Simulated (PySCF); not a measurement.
A molecule has these computed properties, at a symmetric geometry that is not an energy minimum:

| Property | Value |
|---|---|
| mean static polarisability (ωB97X/def2-TZVPD, PySCF; gas phase, geometry B3LYP-D3(BJ)/def2-TZVP) | 61.4 bohr³ |
| highest occupied level (PBE/def2-TZVPD, PySCF; gas phase, geometry B3LYP-D3(BJ)/def2-TZVP) | -6.99 eV |
| mean static polarisability (PBE/def2-TZVPD, PySCF; gas phase, geometry B3LYP-D3(BJ)/def2-TZVP) | 63.2 bohr³ |
| dipole moment (PBE/def2-TZVPD, PySCF; gas phase, geometry B3LYP-D3(BJ)/def2-TZVP) | 1.18 D |
| dipole moment (ωB97X/def2-TZVPD, PySCF; gas phase, geometry B3LYP-D3(BJ)/def2-TZVP) | 1.09 D |
| highest occupied level (ωB97X/def2-TZVPD, PySCF; gas phase, geometry B3LYP-D3(BJ)/def2-TZVP) | -10.83 eV |
| orbital gap (PBE/def2-TZVPD, PySCF; gas phase, geometry B3LYP-D3(BJ)/def2-TZVP) | 3.14 eV |
| orbital gap (ωB97X/def2-TZVPD, PySCF; gas phase, geometry B3LYP-D3(BJ)/def2-TZVP) | 10.58 eV |

Task: Identify it.
(A) CH6Ti (SMILES [CH3][TiH3])
(B) Cl3Ti+ (SMILES [Cl][Ti+]([Cl])[Cl])
(C) CH2I (SMILES [CH2]I, multiplicity 2)
(D) CH5CdNO (SMILES C[O][Cd][NH2])

Result: A, CH6Ti (SMILES [CH3][TiH3]). The others differ: CH5CdNO (SMILES C[O][Cd][NH2]) has highest occupied level -5.58 eV (PBE/def2-TZVPD, PySCF; gas phase, geometry B3LYP-D3(BJ)/def2-SVP) and orbital gap 3.59 eV (PBE/def2-TZVPD, PySCF; gas phase, geometry B3LYP-D3(BJ)/def2-SVP); CH2I (SMILES [CH2]I, multiplicity 2) has dipole moment 0.56 D (PBE/def2-TZVPD, PySCF) and dipole moment 0.75 D (ωB97X/def2-TZVPD, PySCF; gas phase, geometry PBE-D3(BJ)/def2-TZVP); Cl3Ti+ (SMILES [Cl][Ti+]([Cl])[Cl]) has highest occupied level -13.53 eV (PBE/def2-TZVPD, PySCF; gas phase, geometry PBE0-D3(BJ)/def2-SVP) and orbital gap 2.76 eV (PBE/def2-TZVPD, PySCF; gas phase, geometry PBE0-D3(BJ)/def2-SVP).
